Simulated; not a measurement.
La$_{2}$O$_{3}$:
```yaml
crystal:
  lattice:
    - [3.88312, 0.00000, 0.00000]
    - [-1.94156, 3.36288, 0.00000]
    - [0.00000, 0.00000, 5.95097]
  atoms:
    - { symbol: La, position: [0.66667, 0.33333, 0.75603] }
    - { symbol: La, position: [0.33333, 0.66667, 0.24397] }
    - { symbol: O, position: [0.66667, 0.33333, 0.35341] }
    - { symbol: O, position: [0.33333, 0.66667, 0.64659] }
    - { symbol: O, position: [0.00000, 0.00000, 0.00000] }
```

x, y and z are the axes in which the lattice vectors are written.

Task: Give the high-frequency dielectric tensor and the Born effective charge tensors of the independent atoms from DFPT, plane-wave PAW LDA.

Result: 
ε∞:
```
4.92  0.00  0.00
0.00  4.92  0.00
0.00  0.00  4.87
```
Z* of atom 1 (La), rows: field, columns: displacement, in e:
```
4.22  0.00  0.00
0.00  4.22  0.00
0.00  0.00  3.87
```
Z* of atom 3 (O), rows: field, columns: displacement, in e:
```
-2.85   0.00   0.00
 0.00  -2.85   0.00
 0.00   0.00  -2.59
```
Z* of atom 5 (O), rows: field, columns: displacement, in e:
```
-2.74   0.00   0.00
 0.00  -2.74   0.00
 0.00   0.00  -2.57
```

Space group P-3m1 (La2O3 or Ni2Al3 type). The LDA relaxation kept the symmetry of its start. Spin–orbit coupling is left out wherever it is not named.

Potentials: the earlier of the program's two PAW sets. The files were generated under PBE; for other functionals the program regenerates the frozen cores, and for LDA and PBEsol the local potential too.
